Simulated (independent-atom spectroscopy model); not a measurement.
# Ca₂Fe₃O₈: microprobe k-ratios

Material: Ca₂Fe₃O₈, density 3.822 g/cm³ (from a DFT-relaxed cell). k-ratios are calculated against notional pure-element standards by Monte Carlo with 8000 tracks; absorption is included, secondary fluorescence is not, and H to Be give no line. Absorption of lines under 1 keV comes from tables that are poor there, so their k-ratios are uncertain by tens of per cent; lines near an edge of the matrix are ill-defined too.

Input settings:

```yaml
task: "epma"
elements: ["Ca", "Fe", "O"]
counts: [2, 3, 8]
density: 3.822   # g/cm^3
beam_energy: 20.0   # keV
take_off_angle: 40   # deg
```

Beam 20 keV at normal incidence, take-off angle 40°.

| line | mass share (%) | k-ratio | k / mass fraction | escaping fraction | mean depth (nm) |
| --- | --- | --- | --- | --- | --- |
| Ca Kα | 21.3 | 0.208 | 0.97 | 0.92 | 700 |
| Fe Kα | 44.6 | 0.399 | 0.89 | 0.96 | 610 |
| O Kα | 34.1 | 0.103 | 0.30 | 0.14 | 830 |

Run: 1.0 s of CPU time on 1 thread of Intel(R) Xeon(R) Processor @ 2.60GHz (shared host), peak memory 0.87 GiB. The time includes the standards where they had not yet been cached.
